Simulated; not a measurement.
## zincblende-structured AcAs

Computed with an electronic-structure code (plane waves, PAW, 600 eV cutoff): PBEsol, scalar-relativistic, no spin polarisation, Γ-centred 6×6×6 mesh, 0.05 eV Gaussian smearing; PAW files: the program's generated set soft_2.

```yaml
crystal:
  lattice:
    - [0.00000, 3.47898, 3.47898]
    - [3.47898, 0.00000, 3.47898]
    - [3.47898, 3.47898, 0.00000]
  atoms:
    - { symbol: Ac, position: [0.00000, 0.00000, 0.00000] }
    - { symbol: As, position: [0.25000, 0.25000, 0.25000] }
```

This is a trial structure made by placing the elements on a prototype's sites, so it needn't be the stable form.

The cell is relaxed to zero pressure at this level.

The cell has space group F-43m (read at 0.01 Å). In it the stress is 0.05, 0.05, 0.05, 0.00, 0.00, 0.00 GPa and the largest force component 0.000 eV/Å. Each change below starts from this cell, without further relaxation. Stress is in GPa, positive in compression, in the order xx, yy, zz, yz, xz, xy; energies are counted from the cell above.

Question: What happens when atom 1 (Ac) is moved by 0.12 Å along x?

Answer: The energy changes by 38.2 meV per cell, and the force on it along the shift is -0.637 eV/Å (−F/u = 5.31 eV/Å²). Stress: 0.05, 0.33, 0.33, 1.86, 0.00, 0.00. The gap on the mesh goes from 0.99 eV to 0.97 eV.
```
atom  Fx (eV/Å)     Fy     Fz
 Ac1     -0.637  0.000  0.000
 As2      0.637  0.000  0.000
```
In a harmonic crystal the energy would rise by −½F·u = ½ × 5.31 × 0.12² eV = 38.2 meV, which matches.

Question: What stress follows from an engineering strain of 1 % in yy, atoms carried along?

Answer: -0.34, -0.37, -0.34, 0.00, 0.00, 0.00 GPa; the energy changes by 0.8 meV per cell. The gap on the mesh goes from 0.99 eV to 0.98 eV.
The change of the stress over the strain gives a clamped-atom stiffness of about 43 GPa for this component, a secant value that lies under the elastic constant in tension and over it in compression, by several per cent for each per cent of strain.

Semilocal functionals underestimate band gaps, commonly by a third or more. These numbers lack spin–orbit coupling.

Timing: 3 timed runs behind this (PBEsol single point; inputs of 2 atoms) took 5.3 to 17 s of wall time each, on 4 threads (processor not recorded). Launch command: `dft run input.yaml --threads 4 --pin off --max-ram 4096MiB --backend cpu --events-out ev --progress --plain --runs-dir out`. The program was a development build.
